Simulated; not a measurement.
ZnS (zinc blende, F-43m), DFT-PBEsol with PAW potentials. The conduction-band minimum lies at Γ, with 1 equivalent valley. Second derivatives d²E/dk² of the lowest band at one valley (eV·Å²), along Cartesian directions:

```json
[
 {"direction": "[100]", "d²E/dk²": "45.64"},
 {"direction": "[010]", "d²E/dk²": "45.64"},
 {"direction": "[001]", "d²E/dk²": "45.64"},
 {"direction": "[110]", "d²E/dk²": "45.61"},
 {"direction": "[101]", "d²E/dk²": "45.61"},
 {"direction": "[011]", "d²E/dk²": "45.61"}
]
```

Question: Find the principal effective masses, the density-of-states mass and the conductivity mass.

Answer: Off-diagonal terms follow from H_xy = H[110] − (H_xx + H_yy)/2, and m*/mₑ = 7.620 eV·Å² over each eigenvalue: 0.17, 0.17, 0.17. One valley's DOS mass (m₁m₂m₃)^(1/3) = 0.17, conductivity mass 3/(Σ 1/mᵢ) = 0.17 mₑ.

Question: What effective density of states Nc follows at 300 K for parabolic valleys?

Answer: Nc = 2.509e19 × 1 × (0.17)^(3/2) ≈ 1.8e18 cm⁻³.

The cell was relaxed with PBEsol under the symmetry of its start.

Potentials: the earlier of the program's two PAW sets. The files were generated under PBE; for other functionals the program regenerates the frozen cores, and for LDA and PBEsol the local potential too.

Edges and masses are those of Kohn–Sham bands, whose gap is no quasiparticle gap.
